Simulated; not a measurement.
TiO2 (anatase, I4_1/amd) under volume change, plane-wave PAW LDA, shape and atoms relaxed at each volume.

```tsv
V (Å³/atom)	E − E(relaxed) (meV/atom)	P (GPa)	gap on the k-mesh (eV)
10.032	57.8	19.48	1.84
10.363	25.0	12.46	1.96
10.694	6.1	5.98	2.05
11.025	0.0	0.00	2.11
11.355	5.8	-5.50	2.14
11.686	22.3	-10.43	2.14
12.017	48.4	-14.81	2.13
```

Task: What does a third-order Birch–Murnaghan fit give for V₀, B₀ and B′?

Result: V₀ = 11.02 Å³/atom, B₀ = 189 GPa, B′ = 2.1.

The LDA relaxation kept the symmetry of its start. No spin polarisation was allowed.

Potentials: the earlier of the program's two PAW sets. The files were generated under PBE; for other functionals the program regenerates the frozen cores, and for LDA and PBEsol the local potential too.
